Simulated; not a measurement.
Input:

Input:
```yaml
crystal:
  lattice:
    - [1.7769586535, 1.0259275569, 8.5776768244]
    - [-1.7769586535, 1.0259275569, 8.5776768244]
    - [0.0, -2.0518551138, 8.5776768244]
  atoms:
    - { symbol: Sm, position: [0.0, 0.0, 0.0] }
    - { symbol: Sm, position: [0.2219609005, 0.2219609005, 0.2219609005] }
    - { symbol: Sm, position: [0.7780390995, 0.7780390995, 0.7780390995] }
kpoints:
  mp_grid: { grid: [13, 13, 13] }
basis: { xc_grid: 2 }
hamiltonian:
  xc: lda
  pseudopotentials: { kind: paw }
magnetization: { spin_polarized: true }
scf:
  occupations: { method: gaussian, width: 0.1 }
relax:
  f_tol: 0.01
  max_steps: 60
  cell: { stress_tol: 0.008 }
output: { eigenvalues: true, populations: true }
```

Output (shortened):

```
basis.fft_grid_basis auto: the FFT boxes are laid along the combinations [[1, 0, -1], [0, 1, -1], [0, 0, 1]] of the cell's own vectors, 3.554, 3.554 and 8.820 …
Sm: projections on atomic orbitals take those of the free atom [Kr 4d10] 4f6 5s2 5p6 5d0 6s2, of charge +0.00 (hamiltonian.pseudopotentials.projection_atoms) …
Pseudopotential: Sm, paw, valence charge 16
Functional definition: SPW92
Crystal: 3 atoms, lattice volume = 93.824 Å³
Basis set: ecut = 420 eV, 1793 PW (Γ), FFT grids on a1−a3, a2−a3, a3, exchange–correlation on 48×48×120 points (8 copies of the dense FFT grid, shifted against one another)
Bands: 45, of which v1, the nominal top of the filled ones, is band 24 counted from 1 (23 counted from 0)
Symmetry: 12 space group operations
Space group: R-3m (ITA 166), of the structure as read, at distance tolerance 4.5e-5 Å
k-points: 231 of 2197
Mixer restart at iter 1: flushing history
spin=Collinear: Kerker preconditioning applied to the charge; magnetization (m = ρ↑ − ρ↓) channel mixes plain (no charge-response kernel on spin).
the search or the solves at the SCF's close seem to have found levels that the self-consistency loop had missed (the run counts 1) …
SCF 1 converged in 16 iterations: F = -24145.011844 eV  dr2 = 4.35e-8
relax step   1: F+E_penalty+E_count = -24145.01184374 eV  Δ(F+E_penalty+E_count) = +0.000e0 eV  max|allowed force component| = 2.569e-3 eV/Å  Δτ_max = 0.0000 Å  P = +0.053 GPa  Ω = 93.824 Å³  (16 SCF iters, dr2 threshold 1.00e-7 eV, accepted)
Crystal: 3 atoms, lattice volume = 93.955 Å³
Starting moments: … this step starts from the density that it was given
spin=Collinear: Kerker preconditioning applied to the charge; magnetization (m = ρ↑ − ρ↓) channel mixes plain (no charge-response kernel on spin).
SCF 2 converged in 9 iterations: F = -24145.011842 eV  dr2 = 2.10e-9
relax step   2: F+E_penalty+E_count = -24145.01184184 eV  Δ(F+E_penalty+E_count) = +1.897e-6 eV  max|allowed force component| = 4.922e-4 eV/Å  Δτ_max = 0.0006 Å  P = +0.023 GPa  Ω = 93.955 Å³  energy of the carried Pulay correction = -5.352e-5 eV  (9 SCF …
Crystal: 3 atoms, lattice volume = 94.062 Å³
spin=Collinear: Kerker preconditioning applied to the charge; magnetization (m = ρ↑ − ρ↓) channel mixes plain (no charge-response kernel on spin).
SCF 3 converged in 9 iterations: F = -24145.011811 eV  dr2 = 1.27e-10
relax step   3: F+E_penalty+E_count = -24145.01181058 eV  Δ(F+E_penalty+E_count) = +3.126e-5 eV  max|allowed force component| = 1.075e-3 eV/Å  Δτ_max = 0.0001 Å  P = -0.002 GPa  Ω = 94.062 Å³  energy of the carried Pulay correction = -9.761e-5 eV  (9 SCF …
Crystal: 3 atoms, lattice volume = 94.062 Å³
spin=Collinear: Kerker preconditioning applied to the charge; magnetization (m = ρ↑ − ρ↓) channel mixes plain (no charge-response kernel on spin).
SCF 4 converged in 10 iterations: F = -24145.011915 eV  dr2 = 7.91e-14
relax step   4: F+E_penalty+E_count = -24145.01191482 eV  Δ(F+E_penalty+E_count) = -1.042e-4 eV  max|allowed force component| = 1.072e-3 eV/Å  Δτ_max = 0.0000 Å  P = -0.002 GPa  Ω = 94.062 Å³  stress off target by 2.20e-3 GPa  SCF on the basis re-selected at …
the relaxation's final electronic state is not compared with the one that a single-point calculation of its input finds at the relaxed geometry …
SCF converged after 10 iterations
Magnetization: 18.9931 μB (33.4965 up, 14.5035 down)
Absolute magnetization: 18.9931 μB (∫|ρ↑−ρ↓|, with the PAW one-centre terms)
Spin contamination: 0.0269 ħ² per cell (⟨S²⟩ above its minimum at these occupations)
Per-site moments (μB) at R_I (Å): [(6.014535197406602, 1.4541756375927448), (5.974791547424615, 1.4479448534455917), (5.974791547424615, 1.4479448534455917)]
Free energy (F): -24145.011915 eV
Harris-Foulkes:  -24145.011915 eV  (|F-HF|=1.09e-11)
Internal energy: -24144.839286 eV  (E = F + TS)
E sigma→0 (E₀):  -24144.925601 eV
Entropy (-TS):   -0.172628 eV (-57.543 meV/atom)
Fermi energy:    12.399235 eV
--- Per-component energies (eV) ---
  E_band       = 21.378600
  E_kinetic    = 1008.637440
  E_local      = -4420.741200  (includes V_loc(G=0)·N_el)
  E_nonlocal   = 1222.372501
  E_hartree    = 1725.302970
  E_xc         = -524.552314
  E_vxc        = -576.897970  (∫ρ·V_xc dr)
  E_paw        = -18094.483175  (= ΣΔE_a)
  E_vpaw       = -662.598121  (= ΣTr[D̂ρ^β])
  E_aug_tail   = -0.000001  (compensation charges beyond the density's cutoff)
  E_ewald      = -5064.345821
  E_core_change = 2.970315  (= ΣΔE_core)
  E_smearing   = -0.172628  (= −TS)
  E_closure    = 0.000000  (closes the sum)
  Σ components = -24145.011915   (vs F -24145.011915, Δ=0.00e0)
--- Forces (eV/Å), atoms counted from 1 ---
  atom   1  Sm     0.00000000     0.00000000     0.00000000
  atom   2  Sm     0.00000000     0.00000000     0.00107216
  atom   3  Sm     0.00000000     0.00000000    -0.00107216
  max |Σ_I F_I| component: 4.63e-18 eV/Å
--- Stress (GPa, compression-positive) ---
       -0.001610       0.000000       0.000000
        0.000000      -0.001610       0.000000
        0.000000       0.000000      -0.002202
  P = ⅓ Tr σ = -0.0018 GPa (-0.018 kbar)
--- Band table (eV; the first three rows and the last of 462) ---
  k-point 0 ↑: bands = ["-27.4847", "-27.3784", "-27.3670", "-7.4500", "-7.4491", "-6.6234", "-6.6234", "-6.6134", "-6.6134", "-6.4873", "-6.4873", "-6.4625", "7.9981", "10.1296", "10.1349", "11.9412", "11.9737", "11.9800", "12.1030", "12.1114", "12.1114", …
  k-point 1 ↑: bands = ["-27.4778", "-27.3753", "-27.3622", "-7.4668", "-7.4143", "-6.6798", "-6.6503", "-6.6402", "-6.6265", "-6.5472", "-6.4945", "-6.4721", "8.1675", "10.2521", "10.3221", "11.9139", "11.9490", "11.9688", "12.0889", "12.1005", "12.1143", …
  k-point 2 ↑: bands = ["-27.4584", "-27.3661", "-27.3497", "-7.4625", "-7.3801", "-6.8229", "-6.7522", "-6.7047", "-6.6834", "-6.6643", "-6.5155", "-6.4996", "8.6400", "10.5981", "10.7754", "11.8238", "11.8821", "11.9379", "12.0503", "12.0658", "12.0996", …
  k-point 230 ↓: bands = ["-24.9218", "-24.9176", "-24.7906", "-5.8300", "-4.8459", "-4.8126", "-4.6781", "-4.6345", "-4.5081", "-4.4968", "-4.4947", "-4.4684", "9.9447", "10.0223", "11.4660", "14.2673", "14.4540", "14.6665", "14.8928", "15.0941", "15.2052", …
--- Relaxed structure (3 steps of the walk, 3 accepted, 1 SCFs on fresh bases) ---
  F+E_penalty+E_count = -24145.01191482 eV   max|allowed force component| = 1.072e-3 eV/Å   (the final SCF, on the basis selected at the relaxed cell)
  cell:  # Å, volume = 94.0623 Å³
    - [1.77949826876806, 1.0273938044957105, 8.574914396215037]
    - [-1.77949826876806, 1.0273938044957105, 8.574914396215037]
    - [0.0, -2.0547876089914237, 8.574914396215037]
  atoms:
    - { symbol: Sm, position: [0.0, 0.0, 0.0] }
    - { symbol: Sm, position: [0.22198108129466915, 0.22198108129466915, 0.22198108129466917] }
    - { symbol: Sm, position: [0.7780189187053309, 0.7780189187053309, 0.7780189187053309] }
--- Löwdin populations: 3 sites ---
  site symbol       q [e]    m [muB]
     0     Sm     15.9888     6.3696
     1     Sm     15.9927     6.3050
     2     Sm     15.9927     6.3050
  spilling = 0.000540 (of n_electrons = 48.000000)
```

Cost: around 8 core-minutes (rough) on shared cores.

The LDA relaxation kept the symmetry of its start. The runs shown start spin-polarised, from site moments that are left out of the input above; the last run of the workflow is ferromagnetic, the only order run, not a proven ground state. The 4f shell is in the valence, and the state reached may lie above the lowest one. No Hubbard U is applied. Scalar-relativistic: spin–orbit coupling is off unless named, which matters more the heavier the elements.

Potentials: the later of the program's two PAW sets.

The program is a plane-wave DFT code.
